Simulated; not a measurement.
A short materials screen. For a tunnel junction or a leaky gate film, the slowest evanescent state at the electrodes' Fermi level sets the resistance.

The reference row is MgO. The Fermi level is put at mid-gap. Of the planes computed for each crystal, the one with the slowest decay is listed. Wanted: the thickness for 4 decades of attenuation, and how many decades a 2.0 nm film gains over the reference.

Levels of theory: plane, in the cell as filed, gap, decay constant k, slowest state: r²SCAN, complex band structure, on cells taken as filed or relaxed beforehand.

Whether these are the forms stable at ambient conditions was not checked: Rb2TiCl6 (Fm-3m, cF36); InHO2 (Pmn2₁, oP8); MgInBr3 (Pnma, oP20). Spin–orbit coupling is left out unless named; it moves the gap of Rb2TiCl6 (Fm-3m, cF36) by under 0.05 eV; no shift is given for InHO2 (Pmn2₁, oP8), MgInBr3 (Pnma, oP20).

Working rules: decades per nm = 2k × 10 Å/ln 10 = 8.686 k; thickness = 4/(decades per nm); extra decades of a 2.0 nm film = 2.0 × (row − reference).

```
crystal                     plane, in the cell as filed  gap on the mesh (eV)  k at mid-gap (1/Å)  planes computed  slowest state  decades per nm  thickness (nm)  decades beyond the reference
--------------------------  ---------------------------  --------------------  ------------------  ---------------  -------------  --------------  --------------  ----------------------------
Rb2TiCl6 (Fm-3m, cF36)                            (110)                  2.45               0.329                1           at Γ           2.858            1.40                          −0.6
InHO2 (Pmn2₁, oP8)                                (100)                  2.55               0.237                1           at Γ           2.986            1.34                          −0.3
MgO (rock salt), reference                        (111)                  5.76               0.362                3           at Γ           3.144            1.27                           0.0
MgInBr3 (Pnma, oP20)                              (001)                  2.28               0.351                1          off Γ           3.049            1.31                          −0.2
```

### Question
Check the column «decades per nm» against the rules: one row is wrong, and what depends on it inherits the slip. Find and correct it.

### Answer
The row of InHO2 (Pmn2₁, oP8) shows 2.986. From its own inputs, decades per nm: 8.686 × 0.237 = 2.059. Carried on: thickness: 4/2.059 = 1.94 nm; decades beyond the reference: 2.0 × (2.059 − 3.144) = −2.2. The other rows agree with the rules.

With the correction: By decades per nm (highest first): MgO (3.144 ± 0.19) ≈ MgInBr3 (Pnma, oP20) (3.049 ± 0.18) ≈ Rb2TiCl6 (Fm-3m, cF36) (2.858 ± 0.17), InHO2 (Pmn2₁, oP8) (2.059 ± 0.12). The ± follows from allowances picked for this note (decay constant k 6 %), carried to first order and added in quadrature; ≈ joins neighbours closer than their two ± added in quadrature. 0 of the 3 others clearly beat the reference on this figure.

The gaps are the functional's own, as a rule smaller than measured ones, and k shrinks with them; planes not computed could decay more slowly; interface matching and symmetry filtering by the electrodes are not included. Where several phases of a formula are at hand, those over 0.1 eV/atom above the lowest were not drawn (by r²SCAN where it compared them, else by the largest value; a layered or molecular lowest phase counts only with a dispersion term); other phases could lie lower still. Crystals of Pb, Bi, Tl or Hg, those whose gap spin–orbit coupling moves by over 0.3 eV, and those of Te, I or Sb with no such test at hand were not drawn. The rows are a sample and no shortlist: familiar crystals first, some related and some not, whatever their agreement with measurement; tables with many equal figures were not kept. Limits of the draw: gap over 1 eV, no layered crystals, primitive or conventional cells alone; no unfamiliar magnets, and cubic perovskites only if shown or known to be stable. As a rule kept out of such tables: 4f compounds, open-shell compounds run without a Hubbard term, cells found unstable in the tests at hand, cells close to a higher symmetry, and runs set to a pressure or over 12 % in volume from the crystal's fullest run.
